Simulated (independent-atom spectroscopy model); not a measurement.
Electron backscattering and penetration of BaSb₁₂Ru₄

Material: BaSb₁₂Ru₄, density 8.057 g/cm³ (from a DFT-relaxed cell). Monte Carlo simulation with 6000 electron tracks, free-atom Dirac elastic cross sections and the Joy-Luo stopping power; no straggling, secondaries or channelling.

Input settings:

```yaml
task: "sem"
elements: ["Ba", "Sb", "Ru"]
counts: [1, 12, 4]
density: 8.057   # g/cm^3
beam_energy: [3, 20, 50]   # keV
tilt: 45   # deg
```

Beam tilt 45° from the normal.

```csv
beam (keV),backscatter coefficient,mean exit energy / beam energy,depth holding 99 % of tracks (nm),median deposition depth (nm),radius holding 90 % of exits (nm)
3,0.47,0.74,63,16,34
20,0.50,0.78,1100,310,640
50,0.51,0.79,5000,1400,2800
```

Run: 2.4 s of CPU time on 1 thread of Intel(R) Xeon(R) Processor @ 2.60GHz (shared host), peak memory 0.87 GiB.
